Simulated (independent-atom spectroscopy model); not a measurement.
X-ray fluorescence of Y₂V₂O₇

Material: Y₂V₂O₇, density 5.192 g/cm³ (from a DFT-relaxed cell). Calculated with the Sherman equation for a thick sample under monochromatic light: primary fluorescence only, ideal detector. Only a fixed set of main lines is modelled (Kα, Kβ; from Sc Lℓ, Lη, Lα, Lβ1-4,6,15, Lγ1-3; from Gd Mα and Mβ, which are rough), and Siegbahn partners within 80 eV are merged at their weighted mean. Lines under 1 keV or 0.3 % are left out.

Conditions: 12 keV photons, incidence 45°, take-off 45° from the surface.

```csv
energy (keV),assignment,relative intensity,depth (μm)
1.922,"Y Lα1,2",1.9,1.4
1.996,Y Lβ1,1.0,1.6
2.068,"Y Lβ3,4",0.34,1.7
4.950,"V Kα1,2",100.0,4.8
5.427,"V Kβ1,3",16.2,5.9
```

The depth is the 1/e sampling depth of each line in this geometry.

No peak is listed for O: its lines are not excited, lie outside the range or fall under the cut.
